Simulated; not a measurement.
LiH (rock salt, space group No. 225) at seven volumes, PBE in a plane-wave PAW code, scaled uniformly. One row is withheld.

| V (Å³/atom) | P (GPa) | gap on the k-mesh (eV) |
|---|---|---|
| 7.317 | 4.01 | 2.91 |
| 7.558 | 2.50 | 2.94 |
| 7.800 | 1.17 | 2.96 |
| 8.041 | 0.01 | 2.98 |
| 8.282 | -1.02 | 3.01 |
| 8.523 | ? | ? |
| 8.765 | -2.71 | 3.04 |

Task: Fit the shown pressures and predict the withheld one.

Result: P = (3/2)B₀(x^(7/2) − x^(5/2))[1 + (3/4)(B′ − 4)(x − 1)] with x = (V₀/V)^(2/3). Least squares on the six rows gives V₀ = 8.042 Å³/atom, B₀ = 36.4 GPa, B′ = 3.30. At V = 8.523, x = 0.9620 and P = -1.92 GPa. The run itself gave -1.92 GPa.

Task: Do the same for the gap.

Result: A parabola in y = ln(V/V₀) gives E_g = 2.98 + (0.7)y + (-1)y² eV; at y = 0.0581 that is 3.02 eV. The run gave 3.03 eV.

Space group Fm-3m (rock salt). The PBE relaxation kept the symmetry of its start; phonons on a q-mesh show no instability.

Potentials: the later of the program's two PAW sets.
